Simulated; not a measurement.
GaN:
```cif
data_GaN
_chemical_formula_sum 'Ga1 N1'
_space_group_name_H-M_alt 'P 1'
_space_group_IT_number 1
_cell_length_a 3.01804
_cell_length_b 3.01804
_cell_length_c 3.01804
_cell_angle_alpha 60.000
_cell_angle_beta 60.000
_cell_angle_gamma 60.000
loop_
_space_group_symop_operation_xyz
  'x, y, z'
loop_
_atom_site_label
_atom_site_type_symbol
_atom_site_fract_x
_atom_site_fract_y
_atom_site_fract_z
_atom_site_occupancy
Ga1 Ga 0.00000 0.00000 0.00000 1
N1 N 0.50000 0.50000 0.50000 1
```

Relaxed with PBE.

### Question
Decompose the optical modes at the zone centre into irreducible representations, and say which are infrared and Raman allowed.

### Answer
Point group m-3m: Γ_opt = T1u. Infrared: T1u. Raman: none.

### Question
Assign frequencies (DFPT, plane-wave PAW PBE; without the LO–TO term).

### Answer
T1u 210 cm⁻¹.

Space group Fm-3m (rock salt). This is a known high-pressure phase of the composition, computed here at zero pressure and temperature. Symmetry was held in the PBE relaxation; phonons on a q-mesh show no instability.

Potentials: the later of the program's two PAW sets.
